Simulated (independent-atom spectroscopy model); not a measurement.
**X-ray reflectivity of TiSi₂ / Al₂O₃**

Calculated: specular X-ray reflectivity by Parratt recursion with Névot-Croce roughness and Henke factors; no beam divergence or background; θ is the grazing angle of incidence, not 2θ. Photon energy 6930.3 eV; layers from the top.

```csv
layer,density (g/cm³),thickness (nm),roughness of its top (nm)
TiSi₂,3.82,6.26,0.68
Al₂O₃,3.95,substrate,0.93
```

```
θ (°)  log₁₀ R
  0.1    -0.02
 0.15    -0.03
  0.2    -0.04
 0.25    -0.06
  0.3    -0.09
 0.35    -0.70
  0.4    -1.28
 0.45    -1.62
  0.5    -1.86
 0.55    -2.06
  0.6    -2.22
 0.65    -2.37
  0.7    -2.52
 0.75    -2.67
  0.8    -2.81
 0.85    -2.96
  0.9    -3.11
 0.95    -3.26
    1    -3.40
 1.05    -3.54
  1.1    -3.67
 1.15    -3.80
  1.2    -3.91
 1.25    -4.01
  1.3    -4.10
 1.35    -4.19
  1.4    -4.28
 1.45    -4.38
  1.5    -4.47
 1.55    -4.58
  1.6    -4.68
 1.65    -4.79
  1.7    -4.90
 1.75    -5.02
  1.8    -5.13
 1.85    -5.24
  1.9    -5.35
 1.95    -5.46
    2    -5.56
 2.05    -5.66
```

The reflectivity stays below one half from 0.35° on. Away from its ends the grid shows no minima deeper than 0.02 in log₁₀ R, and log₁₀ R is -5.7 at 2.05°.
